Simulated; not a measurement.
SiGe3:
```cif
data_Ge3Si
_chemical_formula_sum 'Si1 Ge3'
_space_group_name_H-M_alt 'P 1'
_space_group_IT_number 1
_cell_length_a 3.96655
_cell_length_b 3.96655
_cell_length_c 5.59420
_cell_angle_alpha 90.000
_cell_angle_beta 90.000
_cell_angle_gamma 90.000
loop_
_space_group_symop_operation_xyz
  'x, y, z'
loop_
_atom_site_label
_atom_site_type_symbol
_atom_site_fract_x
_atom_site_fract_y
_atom_site_fract_z
_atom_site_occupancy
Si1 Si 0.00000 0.00000 0.00000 1
Ge1 Ge 0.50000 0.00000 0.24409 1
Ge2 Ge 0.50000 0.50000 0.50000 1
Ge3 Ge 0.00000 0.50000 0.75591 1
```

Relaxed with PBEsol.

**Question.** Which orbitals make up the states near the band edges at the PBEsol level (PAW)?

**Answer.** Top 1 eV of the valence band: Ge 4p 76 %, Si 3p 20 %. Bottom 1 eV of the conduction band: Ge 4p 42 %, Ge 4s 25 %, Si 3p 17 %, outside the projected shells 11 %. Projections are on Löwdin-orthogonalised atomic valence shells; empty p or d shells of many metals are not among them.

**Question.** Tabulate the density of states.

**Answer.** States/eV per cell of 4 atoms, in 0.25 eV bins, energy from the valence-band maximum.

```csv
E (eV),total,Ge 4p,Si 3p,Ge 4s
-7.85,1.14,0.34,0.08,0.52
-7.60,1.75,0.56,0.18,0.75
-7.35,2.19,0.76,0.26,0.88
-7.10,1.55,0.57,0.16,0.55
-6.85,1.22,0.46,0.13,0.41
-6.60,0.97,0.37,0.10,0.31
-6.35,0.86,0.33,0.10,0.28
-6.10,0.80,0.30,0.09,0.26
-5.85,0.71,0.27,0.09,0.23
-5.60,0.57,0.22,0.07,0.19
-5.35,0.49,0.19,0.07,0.16
-5.10,0.44,0.17,0.06,0.14
-4.85,0.40,0.16,0.07,0.11
-4.60,0.38,0.17,0.07,0.09
-4.35,1.06,0.67,0.25,0.08
-4.10,2.62,1.80,0.58,0.14
-3.85,2.31,1.58,0.51,0.15
-3.60,1.88,1.27,0.43,0.12
-3.35,2.57,1.75,0.63,0.12
-3.10,2.56,1.73,0.65,0.12
-2.85,2.93,2.03,0.72,0.12
-2.60,2.89,1.99,0.73,0.11
-2.35,2.73,1.90,0.69,0.09
-2.10,2.38,1.70,0.57,0.06
-1.85,2.42,1.78,0.54,0.05
-1.60,2.23,1.69,0.45,0.04
-1.35,1.98,1.57,0.34,0.03
-1.10,1.28,0.98,0.25,0.02
-0.85,0.84,0.64,0.17,0.01
-0.60,0.55,0.42,0.11,0.01
-0.35,0.31,0.24,0.06,0.00
-0.10,0.07,0.06,0.01,0.00
0.15,0.00,0.00,0.00,0.00
0.40,0.03,0.01,0.00,0.01
0.65,0.37,0.16,0.06,0.10
0.90,0.85,0.35,0.15,0.21
1.15,1.43,0.60,0.26,0.34
1.40,2.15,0.91,0.38,0.48
1.65,3.28,1.42,0.60,0.68
1.90,3.20,1.37,0.62,0.64
2.15,2.60,1.14,0.47,0.49
2.40,1.88,0.86,0.31,0.32
2.65,1.96,0.95,0.32,0.31
2.90,1.92,0.92,0.32,0.27
3.15,2.35,1.23,0.41,0.23
3.40,3.55,1.96,0.63,0.24
3.65,3.21,1.80,0.57,0.18
3.90,2.71,1.50,0.49,0.15
4.15,2.36,1.31,0.41,0.12
4.40,2.38,1.26,0.40,0.12
4.65,2.69,1.35,0.46,0.13
4.90,2.65,1.28,0.43,0.14
```

Space group P-4m2. The start of the workflow was typed in or built on a structure type; neither database checked (COD, Materials Project) lists it. Whether it is the stable phase at ambient conditions was not checked. The PBEsol relaxation kept the symmetry of its start; of distortions, only those at the zone centre were tested. Spin–orbit coupling is left out wherever it is not named.

Potentials: the earlier of the program's two PAW sets. The files were generated under PBE; for other functionals the program regenerates the frozen cores, and for LDA and PBEsol the local potential too.
